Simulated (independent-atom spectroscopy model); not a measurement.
**X-ray reflectivity of Nb / HfN / Au / Ta / SiO₂**

Model calculation of the specular X-ray reflectivity by Parratt recursion with Névot-Croce roughness and Henke factors; no beam divergence or background; θ is the grazing angle of incidence, not 2θ. Photon energy 8047.8 eV; layers from the top.

```tsv
layer	density (g/cm³)	thickness (nm)	roughness of its top (nm)
Nb	7.92	8.18	0.13
HfN	12.32	17.3	0.81
Au	18.35	52.4	0.6
Ta	16.51	5.39	0.12
SiO₂	2.2	substrate	0.67
```

| θ (°) | log₁₀ R |
| --- | --- |
| 0.06 | -0.01 |
| 0.07 | -0.01 |
| 0.08 | -0.01 |
| 0.09 | -0.01 |
| 0.1 | -0.01 |
| 0.11 | -0.02 |
| 0.12 | -0.02 |
| 0.13 | -0.02 |
| 0.14 | -0.02 |
| 0.15 | -0.02 |
| 0.16 | -0.02 |
| 0.17 | -0.03 |
| 0.18 | -0.03 |
| 0.19 | -0.03 |
| 0.2 | -0.03 |
| 0.21 | -0.03 |
| 0.22 | -0.04 |
| 0.23 | -0.04 |
| 0.24 | -0.04 |
| 0.25 | -0.04 |
| 0.26 | -0.05 |
| 0.27 | -0.05 |
| 0.28 | -0.05 |
| 0.29 | -0.06 |
| 0.3 | -0.06 |
| 0.31 | -0.07 |
| 0.32 | -0.07 |
| 0.33 | -0.08 |
| 0.34 | -0.09 |
| 0.35 | -0.10 |
| 0.36 | -0.11 |
| 0.37 | -0.12 |
| 0.38 | -0.14 |
| 0.39 | -0.16 |
| 0.4 | -0.19 |
| 0.41 | -0.23 |
| 0.42 | -0.30 |
| 0.43 | -0.42 |
| 0.44 | -0.65 |
| 0.45 | -1.13 |
| 0.46 | -3.22 |
| 0.47 | -1.47 |
| 0.48 | -1.08 |
| 0.49 | -1.08 |
| 0.5 | -1.36 |
| 0.51 | -1.71 |
| 0.52 | -1.36 |
| 0.53 | -1.03 |
| 0.54 | -0.89 |
| 0.55 | -0.88 |
| 0.56 | -0.96 |
| 0.57 | -1.12 |
| 0.58 | -1.37 |
| 0.59 | -1.73 |
| 0.6 | -2.31 |
| 0.61 | -2.56 |
| 0.62 | -2.08 |
| 0.63 | -1.75 |
| 0.64 | -1.54 |
| 0.65 | -1.44 |

The reflectivity stays below one half from 0.42° on. Away from its ends the grid shows 3 minima deeper than 0.02 in log₁₀ R, and log₁₀ R is -1.4 at 0.65°.
